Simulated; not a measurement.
Given:

Mg₂Ga₅:
```
Mg2Ga5
1.0
   -4.29060     4.29060     3.52509
    4.29060    -4.29060     3.52509
    4.29060     4.29060    -3.52509
Mg Ga
4 10
Direct
  0.70082   0.70082   0.40164
  0.29918   0.29918   0.59836
  0.70082   0.29918   0.00000
  0.29918   0.70082   0.00000
  0.88391   0.18221   0.70170
  0.11609   0.81779   0.29830
  0.18221   0.48051   0.29830
  0.81779   0.51949   0.70170
  0.48051   0.18221   0.29830
  0.51949   0.81779   0.70170
  0.18221   0.88391   0.70170
  0.81779   0.11609   0.29830
  0.70673   0.70673   0.00000
  0.29327   0.29327   0.00000
```

This is the r²SCAN-relaxed structure.

Question: All from plane-wave PAW r²SCAN, unless another level is named. Give the formation energy from the elements (no fitted shifts).

Answer: -0.14 eV/atom.

Question: Give the density of states at the Fermi level.

Answer: 0.22 states/eV per atom (mean over ±0.08 eV).

Space group I4/mmm. The first step of the workflow began from a Materials Project structure, measured or hypothetical; the Crystallography Open Database copy checked does not list it. Its standing as an ambient phase is unchecked. The cell was relaxed with r²SCAN under the symmetry of its start; whether a distortion lowers the energy is not shown. The references are the lowest solids computed at this level, not always the standard phases. Scalar-relativistic: spin–orbit coupling is off unless named, which matters more the heavier the elements.

Potentials: the later of the program's two PAW sets.
